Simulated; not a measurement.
**LiTiH₃ and its competing phases**

Level of theory: DFT PBE, scalar-relativistic, plane waves, PAW. Settings: cutoff 420 eV, Γ-centred meshes spaced at most about 0.3 Å⁻¹, and about 0.25 Å⁻¹ or finer for metals (2π included), Gaussian smearing. No spin polarisation.

Formation energies are uncorrected and refer to the elements' standard structures at the same level (H₂ as a molecule).

These are static total energies at zero pressure. With hydrogen, zero-point motion can shift formation energies by some tens of meV/atom.

The competitors are the elements and 5 reference phases of this chemical system (from databases or known types: LiH, Ti4H5, Ti4H7, TiH, TiH2), relaxed at the same level; other known phases may be missing.

The candidate was reached from: perovskite family, tilts a0a0c-.

```cif
data_structure
_symmetry_space_group_name_H-M 'I4/mcm'
_symmetry_Int_Tables_number 140
_cell_length_a 4.9229
_cell_length_b 4.9229
_cell_length_c 7.2558
_cell_angle_alpha 90.000
_cell_angle_beta 90.000
_cell_angle_gamma 90.000
_cell_volume 175.84
loop_
_atom_site_label
_atom_site_type_symbol
_atom_site_symmetry_multiplicity
_atom_site_Wyckoff_symbol
_atom_site_fract_x
_atom_site_fract_y
_atom_site_fract_z
_atom_site_occupancy
Li1 Li 4 b 0.00000 0.50000 0.25000 1
Ti1 Ti 4 c 0.50000 0.50000 0.00000 1
H1 H 8 h 0.83613 0.33613 0.00000 1
H2 H 4 a 0.50000 0.50000 0.25000 1
```

Task: Into what would it decompose?

Result: Its formation energy is -0.172 eV/atom. The lowest competing mixture at this composition is this:

```csv
phase,space group,source,share of atoms,ΔE_f (eV/atom)
LiH,Fm-3m (No. 225),textbook type,0.4000,-0.417
TiH2,I4/mmm (No. 139),Materials Project,0.6000,-0.494
```

The mixture lies at -0.463 eV/atom, and the candidate lies 0.29 eV/atom above it. The candidate matches no cell in the subsets of the Crystallography Open Database and the Materials Project at hand. The margin is far too high for a likely synthesis.
